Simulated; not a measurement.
According to DFT-PBEsol with PAW potentials, Hg in the bcc (W type) structure (Im-3m) relaxes to a = 3.630 Å. Hg has 8 nearest neighbours from 3.14 Å (cubic).

Electronic character: metallic (no gap).

The first step of the workflow began from a Materials Project structure, measured or hypothetical; the Crystallography Open Database copy checked does not list it. It is not the usual solid phase (space group No. 166). The PBEsol relaxation kept the symmetry of its start; whether a distortion lowers the energy is not shown. The substance is a gas or liquid at ambient conditions. Scalar-relativistic: spin–orbit coupling is off unless named, which matters more the heavier the elements.

Potentials: the later of the program's two PAW sets.
